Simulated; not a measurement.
MoGeN4Si:
```yaml
crystal:
  lattice:
    - [2.93894, 0.00000, 0.00000]
    - [-1.46947, 2.54519, 0.00000]
    - [0.00000, 0.00000, 41.00000]
  atoms:
    - { symbol: N, position: [0.66667, 0.33333, 0.41295] }
    - { symbol: Si, position: [0.00000, 0.00000, 0.42457] }
    - { symbol: N, position: [0.00000, 0.00000, 0.46691] }
    - { symbol: Mo, position: [0.33333, 0.66667, 0.49687] }
    - { symbol: N, position: [0.00000, 0.00000, 0.52673] }
    - { symbol: Ge, position: [0.00000, 0.00000, 0.57181] }
    - { symbol: N, position: [0.66667, 0.33333, 0.58705] }
```
Free-standing layer in the xy plane with vacuum along z and no interaction between images.

Relaxed with r²SCAN+D4. 

HSE06 on this cell (PAW) gives a gap of 1.88 eV. What does r²SCAN+D4 give?

1.47 eV.

Cost on shared cores: the r²SCAN+D4 run (SCF on a 18×18×1 mesh, then bands and DOS) around 8 core-minutes (rough), the HSE06 run (SCF on 9×9×1, then a few points) about 16 core-minutes (a rough figure); the tasks are unlike.

Space group P3m1 (Janus MA2Z4-type). The layer was typed in or built on a layer type; whether it exists free-standing was not checked. The cell was relaxed with r²SCAN+D4 under the symmetry of its start; its stability against distortions is not shown here. The run is not spin-polarised. Spin–orbit coupling is left out wherever it is not named.

Potentials: the later of the program's two PAW sets.

The program is a plane-wave DFT code.
